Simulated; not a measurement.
Given:

Co$_{3}$O$_{4}$:
```cif
data_Co6O8
_chemical_formula_sum 'Co6 O8'
_space_group_name_H-M_alt 'P 1'
_space_group_IT_number 1
_cell_length_a 5.63934
_cell_length_b 5.63934
_cell_length_c 5.63934
_cell_angle_alpha 60.000
_cell_angle_beta 60.000
_cell_angle_gamma 60.000
loop_
_space_group_symop_operation_xyz
  'x, y, z'
loop_
_atom_site_label
_atom_site_type_symbol
_atom_site_fract_x
_atom_site_fract_y
_atom_site_fract_z
_atom_site_occupancy
Co1 Co 0.37500 0.87500 0.87500 1
Co2 Co 0.87500 0.87500 0.87500 1
Co3 Co 0.87500 0.87500 0.37500 1
Co4 Co 0.87500 0.37500 0.87500 1
Co5 Co 0.25000 0.25000 0.25000 1
Co6 Co 0.50000 0.50000 0.50000 1
O1 O 0.63736 0.63736 0.08791 1
O2 O 0.11264 0.66209 0.11264 1
O3 O 0.08791 0.63736 0.63736 1
O4 O 0.11264 0.11264 0.11264 1
O5 O 0.63736 0.08791 0.63736 1
O6 O 0.11264 0.11264 0.66209 1
O7 O 0.63736 0.63736 0.63736 1
O8 O 0.66209 0.11264 0.11264 1
```
The run is spin-polarised; directions of the spins, atom by atom: 0 0 0 0 ↓ ↑ 0 0 0 0 0 0 0 0.

This is the PBEsol-relaxed structure.

Q: All from the unnamed program at the PBEsol level (PAW), unless another level is named. Predict the electron effective mass.

A: 0.16, 1.4, 1.4 mₑ (principal values).

Q: Next, the band gap?

A: 0.20 eV (direct).

Q: And the valence-band maximum?

A: at X.

Space group Fd-3m. The workflow started from a Materials Project entry (that database holds measured and hypothetical structures alike); the Crystallography Open Database files this formula in space group No. 227, but the cells were not matched. Its standing as an ambient phase is unchecked. The PBEsol relaxation kept the symmetry of its start, as lowered by the spin order; its stability against distortions is not shown here. The final state is antiferromagnetic, chosen from 2 collinear starts compared on coarse meshes (ties went to the first, and starts can fall back to one state), not a proven ground state. No Hubbard U is applied.

Potentials: the later of the program's two PAW sets.
